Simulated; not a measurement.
Input:

Input:
```yaml
crystal:
  lattice:
    - [2.8230336722, 0.0, 0.0]
    - [0.0, 2.8230336722, 0.0]
    - [0.0, 0.0, 3.8372008905]
  atoms:
    - { symbol: Nb, position: [0.5, 0.5, 0.5] }
    - { symbol: Ir, position: [0.0, 0.0, 0.0] }
kpoints:
  mp_grid: { grid: [25, 25, 19] }
hamiltonian:
  xc: lda
  pseudopotentials: { kind: paw }
scf:
  occupations: { method: fermi_dirac, width: 0.1 }
elastic: { mode: relaxed_ion, stencil: two_point, amplitude: 0.005, f_tol: 0.0005 }
```

Output (shortened):

```
Pseudopotential: Nb, paw, valence charge 13
Pseudopotential: Ir, paw, valence charge 17
Functional definition: SPW92
Crystal: 2 atoms, lattice volume = 30.581 Å³
Basis set: ecut = 420 eV, 617 PW (Γ)
Bands: 19, of which v1, the nominal top of the filled ones, is band 15 counted from 1 (14 counted from 0)
Symmetry: 16 space group operations
Space group: P4/mmm (ITA 123), of the structure as read, at distance tolerance 3.1e-5 Å
k-points: 910 of 11875
SCF 1 converged in 9 iterations: F = -16107.089974 eV  dr2 = 2.65e-14
Crystal: 2 atoms, lattice volume = 30.428 Å³
Basis set: ecut = 420 eV, 609 PW (Γ)
Symmetry: 8 space group operations
k-points: 1690 of 11875
SCF 2 converged in 9 iterations: F = -16107.088799 eV  dr2 = 1.61e-14
Crystal: 2 atoms, lattice volume = 30.734 Å³
SCF 3 converged in 6 iterations: F = -16107.088842 eV  dr2 = 4.55e-14
Crystal: 2 atoms, lattice volume = 30.428 Å³
SCF 4 converged in 8 iterations: F = -16107.088454 eV  dr2 = 2.89e-15
Crystal: 2 atoms, lattice volume = 30.734 Å³
SCF 5 converged in 7 iterations: F = -16107.089200 eV  dr2 = 1.23e-14
Crystal: 2 atoms, lattice volume = 30.580 Å³
Symmetry: 4 space group operations
k-points: 3094 of 11875
SCF 6 converged in 7 iterations: F = -16107.089607 eV  dr2 = 6.60e-15
Crystal: 2 atoms, lattice volume = 30.580 Å³
SCF 7 converged in 5 iterations: F = -16107.089607 eV  dr2 = 3.60e-14
Crystal: 2 atoms, lattice volume = 30.580 Å³
SCF 8 converged in 7 iterations: F = -16107.089840 eV  dr2 = 1.11e-15
Crystal: 2 atoms, lattice volume = 30.580 Å³
SCF 9 converged in 5 iterations: F = -16107.089840 eV  dr2 = 4.40e-14
SCF converged after 9 iterations
Free energy (F): -16107.089974 eV
Harris-Foulkes:  -16107.089974 eV  (|F-HF|=3.64e-12)
Internal energy: -16107.037245 eV  (E = F + TS)
E sigma→0 (E₀):  -16107.063609 eV
Entropy (-TS):   -0.052729 eV (-26.365 meV/atom)
Fermi energy:    22.170654 eV
--- Per-component energies (eV) ---
  E_band       = -150.699002
  E_kinetic    = 1021.866642
  E_local      = -1824.384126  (includes V_loc(G=0)·N_el)
  E_nonlocal   = 203.655137
  E_hartree    = 656.270425
  E_xc         = -442.718286
  E_vxc        = -514.946115  (∫ρ·V_xc dr)
  E_paw        = -11918.419128  (= ΣΔE_a)
  E_vpaw       = -349.431441  (= ΣTr[D̂ρ^β])
  E_aug_tail   = 0.000053  (compensation charges beyond the density's cutoff)
  E_ewald      = -3804.145258
  E_core_change = 0.837297  (= ΣΔE_core)
  E_smearing   = -0.052729  (= −TS)
  E_closure    = 0.000000  (closes the sum)
  Σ components = -16107.089974   (vs F -16107.089974, Δ=0.00e0)
--- Forces (eV/Å), atoms counted from 1 ---
  atom   1  Nb     0.00000000     0.00000000     0.00000000
  atom   2  Ir     0.00000000     0.00000000     0.00000000
  max |Σ_I F_I| component: 0.0 eV/Å
--- Stress (GPa, compression-positive) ---
        0.004088       0.000000       0.000000
        0.000000       0.004088       0.000000
        0.000000       0.000000       0.377052
  P = ⅓ Tr σ = 0.1284 GPa (1.284 kbar)
--- Band table (eV; the first three rows and the last of 910) ---
  k-point 0: bands = ["-69.9222", "-32.4918", "-26.7796", "-26.5934", "-26.5934", "-8.6569", "-8.0734", "-8.0734", "13.5201", "16.0698", "16.4688", "19.8359", "19.8359", "21.1361", "21.9225", "23.6938", "26.1113", "26.7568", "26.8344"]
  k-point 1: bands = ["-69.9222", "-32.4921", "-26.7790", "-26.5934", "-26.5934", "-8.6602", "-8.0736", "-8.0736", "13.5620", "16.0968", "16.4850", "19.8548", "19.8548", "21.0977", "21.9286", "23.6364", "25.9866", "26.7408", "26.7408"]
  k-point 2: bands = ["-69.9221", "-32.4930", "-26.7774", "-26.5933", "-26.5933", "-8.6698", "-8.0744", "-8.0744", "13.6861", "16.1768", "16.5330", "19.9109", "19.9109", "20.9861", "21.9463", "23.4617", "25.6475", "26.4823", "26.4823"]
  k-point 909: bands = ["-69.8967", "-32.2413", "-26.8454", "-26.8453", "-26.7250", "-9.0031", "-9.0031", "-8.5007", "17.3934", "18.3442", "18.6037", "18.6222", "19.9596", "20.0062", "20.8815", "23.6555", "24.7065", "28.3117", "29.0322"]
--- Elastic constants: 4 strain directions × 2 members + reference (group order 16) ---
  dense FFT box of the reference and of every strained cell: 20×20×27
  strains applied: 11, 33, 23, 12; error gains …
  C = ∂σ_k/∂η_j (tension-positive GPa; Voigt order 11 22 33 23 13 12):
       483.311    149.375    227.633      0.000      0.000      0.000
       149.375    483.311    227.633      0.000      0.000      0.000
       227.996    227.996    480.589      0.000      0.000      0.000
         0.000      0.000      0.000    153.403      0.000      0.000
         0.000      0.000      0.000      0.000    153.403      0.000
         0.000      0.000      0.000      0.000      0.000     55.913
  reference stress σ⁰ (GPa):     -0.004     -0.004     -0.377      0.000      0.000      0.000
  moduli (Voigt/Reuss/Hill, GPa): K = 295.25/293.38/294.31   G = 128.69/109.27/118.98   E = 314.56   ν = 0.322
  mechanically stable: yes (min eigenvalue of sym C = 55.91 GPa)
  strain η (Voigt 11):  stress-route row diagonal C_11 = 483.31 GPa, energy-path curvature d²(F+E_count+ΔE)/dδ²/Ω₀ = 483.24 GPa
         δ    σ_11 (GPa)             F (eV)   n_scf  n_hpsi   n_pw
    -5.000e-3      -2.4772      -16107.0887994       9  598701    611   relax 0 steps, max|allowed force component| 0.0 eV/Å
     5.000e-3       2.3559      -16107.0888419       6  447457    621   relax 0 steps, max|allowed force component| 0.0 eV/Å
  strain η (Voigt 33):  stress-route row diagonal C_33 = 480.59 GPa, energy-path curvature d²(F+E_count+ΔE)/dδ²/Ω₀ = 480.59 GPa
         δ    σ_33 (GPa)             F (eV)   n_scf  n_hpsi   n_pw
    -5.000e-3      -2.8220      -16107.0884541       8  310824    617   relax 0 steps, max|allowed force component| 0.0 eV/Å
     5.000e-3       1.9839      -16107.0891996       7  263867    624   relax 0 steps, max|allowed force component| 0.0 eV/Å
  strain η (Voigt 23):  stress-route row diagonal C_44 = 153.40 GPa, energy-path curvature d²(F+E_count+ΔE)/dδ²/Ω₀ = 153.50 GPa
         δ    σ_23 (GPa)             F (eV)   n_scf  n_hpsi   n_pw
    -5.000e-3      -0.7670      -16107.0896071       7  964147    617   relax 0 steps, max|allowed force component| 0.00e0 eV/Å
     5.000e-3       0.7670      -16107.0896071       5  776029    617   relax 0 steps, max|allowed force component| 0.00e0 eV/Å
  strain η (Voigt 12):  stress-route row diagonal C_66 = 55.91 GPa, energy-path curvature d²(F+E_count+ΔE)/dδ²/Ω₀ = 55.91 GPa
         δ    σ_12 (GPa)             F (eV)   n_scf  n_hpsi   n_pw
    -5.000e-3      -0.2796      -16107.0898399       7  591861    617   relax 0 steps, max|allowed force component| 0.0 eV/Å
     5.000e-3       0.2796      -16107.0898399       5  408195    617   relax 0 steps, max|allowed force component| 0.0 eV/Å
```

Cost: about 6 core-minutes (a rough figure) on shared cores.

The workflow started from a Materials Project entry (that database holds measured and hypothetical structures alike); the Crystallography Open Database files this formula in space group No. 123, but the cells were not matched. Its standing as an ambient phase is unchecked. The LDA relaxation kept the symmetry of its start; of distortions, only those at the zone centre were tested. No spin polarisation was allowed. As this level gives no gap, shear constants depend on the k-mesh and smearing (Fermi–Dirac, 0.1 eV here). Axis ratios of metals converge slowly with the k-mesh, so a and c are less sure than the volume. On the denser mesh and wider smearing of the elastic run this cell carries a stress of 0.4 GPa. Spin–orbit coupling is left out wherever it is not named.

Potentials: the later of the program's two PAW sets.

The program is a plane-wave DFT code.
